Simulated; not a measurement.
KHgAs:
```
KHgAs
1.0
    4.55702     0.00000     0.00000
   -2.27851     3.94650     0.00000
    0.00000     0.00000     9.96104
K Hg As
2 2 2
Direct
  0.00000   0.00000   0.50000
  0.00000   0.00000   0.00000
  0.66667   0.33333   0.25000
  0.33333   0.66667   0.75000
  0.66667   0.33333   0.75000
  0.33333   0.66667   0.25000
```

Relaxed with r²SCAN. Special points in fractions of this cell's reciprocal vectors: Γ (0.000, 0.000, 0.000); M (0.500, 0.000, 0.000); K (0.333, 0.333, 0.000); A (0.000, 0.000, 0.500); L (0.500, 0.000, 0.500); H (0.333, 0.333, 0.500).

### Question
List the band energies nearest the Fermi level at these points for the unnamed program at the r²SCAN level (PAW).

### Answer
In eV from the Fermi level; about four levels below and three above (degenerate sets whole), none deeper than 8.9 eV; points with the same levels are listed once.

```tsv
k	below	above
Γ	-1.05 -0.90 -0.09 -0.09	0.09 0.09 2.82
M	-1.80 -1.71 -1.10 -0.86	1.40 1.57 1.89
K	-3.23 -2.88 -0.78 -0.78	2.06 2.06 3.71 3.71
A	0.00 0.00 0.00 0.00	3.56 3.56 4.57 4.57 4.57 4.57
L	-1.75 -1.75 -0.94 -0.94	1.64 1.64 1.86 1.86
H	-3.06 -3.06 -0.73 -0.73	1.79 1.79 3.92 3.92
```

Space group P6_3/mmc. The first step of the workflow began from a Materials Project structure, measured or hypothetical; the Crystallography Open Database files this formula in space group No. 194, but the cells were not matched. Its standing as an ambient phase is unchecked. The cell was relaxed with r²SCAN under the symmetry of its start; whether a distortion lowers the energy is not shown. A small band overlap can be real or an error of a semilocal functional. The Fermi level of a semimetal is unsure by some 0.05 eV on such meshes. Scalar-relativistic: spin–orbit coupling is off unless named, which matters more the heavier the elements.

Potentials: the later of the program's two PAW sets.
